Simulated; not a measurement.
BP:
```yaml
crystal:
  lattice:
    - [0.00000, 2.26197, 2.26197]
    - [2.26197, 0.00000, 2.26197]
    - [2.26197, 2.26197, 0.00000]
  atoms:
    - { symbol: P, position: [0.75000, 0.75000, 0.75000] }
    - { symbol: B, position: [0.00000, 0.00000, 0.00000] }
```

Relaxed with HSE06. Special points in fractions of this cell's reciprocal vectors: Γ (0.000, 0.000, 0.000); X (0.500, 0.000, 0.500); U (0.625, 0.250, 0.625); K (0.375, 0.375, 0.750); L (0.500, 0.500, 0.500); W (0.500, 0.250, 0.750).

### Question
List the band energies nearest the valence-band maximum at these points for plane-wave PAW HSE06.

### Answer
In eV from the valence-band maximum; about four levels below and three above (degenerate sets whole), none deeper than 8.9 eV; … stands for higher levels left out; points with the same levels are listed once.

```tsv
k	below	above
Γ	0.00 0.00 0.00	4.35 4.35 4.35
X	-4.56 -4.56	2.04 2.40 …
U	-6.87 -3.88	2.92 7.07 11.27
L	-1.95 -1.95	4.79 5.72 5.72
W	-6.25 -6.03	6.32 7.78 8.58
```

Space group F-43m (zinc blende). Symmetry was held in the HSE06 relaxation. The hybrid was solved on a coarse mesh, the path and, where they were found, the r²SCAN edge points; its band edges are the extreme levels among these.

Potentials: the later of the program's two PAW sets.
